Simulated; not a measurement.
A decomposition energy, worked out: Mg2B3

Theory: DFT PBE, scalar-relativistic, plane waves, PAW. All cells share a 420 eV cutoff and Γ-centred k meshes spaced at most about 0.3 Å⁻¹ (about 0.25 or finer for metals, 2π included). No spin polarisation.

Energies over the elements count from the elements' standard structures at the same level, with no fitted energy shifts.

All energies are static (0 K, no zero-point motion).

A trial structure of Mg2B3 (reached from: random cell; relaxed: space group P3m1 (No. 156), a = 3.453 Å, c = 6.451 Å) has a formation energy of 0.274 eV/atom. It holds B–B nets (shortest 1.72 Å). At its composition the lowest mixture among the elements and 3 reference phases computed alike (others may be missing) consists of these:

```csv
phase,source,ΔE_f (eV/atom)
Mg (solid),element,-0.002
MgB2 (P6/mmm),Materials Project,-0.131
```

The lowest database cell of Mg (-0.002) lies slightly below the reference, hence the non-zero entry.

Question: Write the balanced decomposition and find its energy per atom, per formula unit and per mole of formula units.

Answer: Balancing Mg and B gives 2 Mg2B3 → Mg + 3 MgB2. The left side holds 10 atoms, and the products take 1/10 (Mg) and 9/10 (MgB2) of them. The mixture therefore lies at 1/10 × (-0.002) + 9/10 × (-0.131) = -0.118 eV/atom. The reaction energy is -0.118 − (0.274) = -0.392 eV/atom. Times 5 atoms that is -1.960 eV per Mg2B3, and times 96.485 it is -189 kJ per mole of Mg2B3. Decomposition is downhill, so the trial structure is unstable against this mixture.
